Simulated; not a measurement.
BN (P6_3mc), relaxed with PBE+D3(BJ) (plane waves, PAW): a = b = 2.506 Å, c = 19.800 Å, α = β = 90.00°, γ = 120.00°.

- gap (eV) = 4.16
- ΔH_f (eV/atom) = -1.25
- B₀ by P(V) fit (GPa) = 27.9
- electron conductivity mass (mₑ) = 0.58

**Question.** The same phase is relaxed and computed with r²SCAN+D4 in the same code. What are the cell and these values now?

**Answer.** a = b = 2.4977 Å, c = 19.7784 Å, α = β = 90.00°, γ = 120.00°.

gap (eV): 4.70
ΔH_f (eV/atom): -1.38
B₀ by P(V) fit (GPa): 31.8
electron conductivity mass (mₑ): 0.55

Not the usual ambient phase: BN, P6_3mc (Pearson symbol hP12). All cells were relaxed under the symmetry of their starts (and spin orders); stability against distortions was not tested throughout.

Potentials: the earlier of the program's two PAW sets. The files were generated under PBE; for other functionals the program regenerates the frozen cores, and for LDA and PBEsol the local potential too.

The program is a plane-wave DFT code.

Formation energies count from the lowest solids of the elements computed at the same level, not from gases.
